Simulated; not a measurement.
SrZrO3 in space group I4/mcm (No. 140; Sr on 4b, Zr on 4c, O on 8h, O on 4a) at seven volumes, the unnamed program at the PBEsol level (PAW), shape and atoms relaxed at each. One row is withheld.

```tsv
V (Å³/atom)	P (GPa)	gap on the k-mesh (eV)
12.463	17.46	3.83
12.874	10.71	3.82
13.284	4.94	3.78
13.695	0.00	3.71
14.106	-4.31	3.60
14.517	-7.93	3.50
14.928	?	?
```

Task: Fit the shown pressures and predict the withheld one.

Result: Third-order Birch–Murnaghan: P = (3/2)B₀(x^(7/2) − x^(5/2))[1 + (3/4)(B′ − 4)(x − 1)] with x = (V₀/V)^(2/3). Least squares on the six rows gives V₀ = 13.693 Å³/atom, B₀ = 153.1 GPa, B′ = 4.07. At V = 14.928, x = 0.9441 and P = -11.09 GPa. The run itself gave -11.08 GPa.

Task: Do the same for the gap.

Result: A parabola in y = ln(V/V₀) gives E_g = 3.71 + (-2.8)y + (-15)y² eV; at y = 0.0864 that is 3.36 eV. The run gave 3.40 eV, so the parabola overstates the fall of the gap when carried past the fitted volumes. This miss alone does not show whether the band edges change character.

The first step of the workflow began from a Materials Project structure, measured or hypothetical; the Crystallography Open Database copy checked does not list it. COD files the formula under space group No. 62, 63, 221. Whether it is the stable phase at ambient conditions was not checked. The cell was relaxed with PBEsol under the symmetry of its start. At this level the phase is dynamically unstable (imaginary phonons). The run is not spin-polarised. Spin–orbit coupling is left out wherever it is not named.

Potentials: the later of the program's two PAW sets.
